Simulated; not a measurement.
TiSnS:
```
TiSnS
1.0
    3.83740     0.00000     0.00000
    0.00000     3.83740     0.00000
    0.00000     0.00000     7.80576
Ti Sn S
2 2 2
Direct
  0.00000   0.50000   0.70332
  0.50000   0.00000   0.29668
  0.00000   0.00000   0.00000
  0.50000   0.50000   0.00000
  0.50000   0.00000   0.61736
  0.00000   0.50000   0.38264
```
The run is spin-polarised; directions of the spins, atom by atom: ↑ ↑ 0 0 0 0.

Relaxed with r²SCAN. Special points in fractions of this cell's reciprocal vectors: Γ (0.000, 0.000, 0.000); X (0.000, 0.500, 0.000); M (0.500, 0.500, 0.000); Z (0.000, 0.000, 0.500); R (0.000, 0.500, 0.500); A (0.500, 0.500, 0.500).

Question: List the band energies nearest the Fermi level at these points for DFT-r²SCAN with PAW potentials.

Answer: In eV from the Fermi level; about four levels below and three above (degenerate sets whole), none deeper than 8.9 eV; points with the same levels are listed once.

```
k                      below                above
---  -----------------------  -------------------
Γ ↑  -1.78 -1.78 -1.26 -1.01       0.04 0.04 0.14
X ↑  -1.15 -1.15 -0.59 -0.59  0.30 0.30 1.08 1.08
M ↑  -3.69 -3.69 -1.43 -1.43  0.83 0.83 1.06 1.06
Z ↑  -2.11 -1.59 -1.52 -1.52       0.14 0.20 0.20
R ↑  -1.63 -1.63 -0.36 -0.36  0.56 0.56 1.21 1.21
A ↑  -2.84 -2.84 -2.30 -2.30  0.83 0.83 0.86 0.86
Γ ↓  -1.83 -1.83 -1.07 -1.02  0.43 0.61 0.70 0.70
X ↓  -1.06 -1.06 -0.14 -0.14  0.66 0.66 1.46 1.46
M ↓  -3.71 -3.71 -1.13 -1.13  1.16 1.16 1.47 1.47
Z ↓  -2.08 -1.51 -1.51 -1.41  0.43 0.61 0.79 0.79
R ↓  -3.57 -3.57 -1.46 -1.46  0.14 0.14 0.84 0.84
A ↓  -2.84 -2.84 -2.08 -2.08  1.14 1.14 1.16 1.16
```

Space group P4/nmm. The start of the workflow was typed in or built on a structure type; neither database checked (COD, Materials Project) lists it. Whether it is the stable phase at ambient conditions was not checked. The cell was relaxed with r²SCAN under the symmetry of its start; its stability against distortions is not shown here. Spin order of the final state: ferromagnetic with a weak moment (0.58 μB per cell, 11×11×6 k-mesh), not a proven ground state. A ferromagnetic start on a coarser 9×9×5 mesh, in a slightly different cell, lost its moment, so the spin splitting shown here is delicate. Other orbital occupations within this spin state were not tried. No Hubbard U is applied. The compound may be a true metal, but semilocal functionals without U, or a wrong spin order, can also close a gap. Scalar-relativistic: spin–orbit coupling is off unless named, which matters more the heavier the elements.

Potentials: the later of the program's two PAW sets.
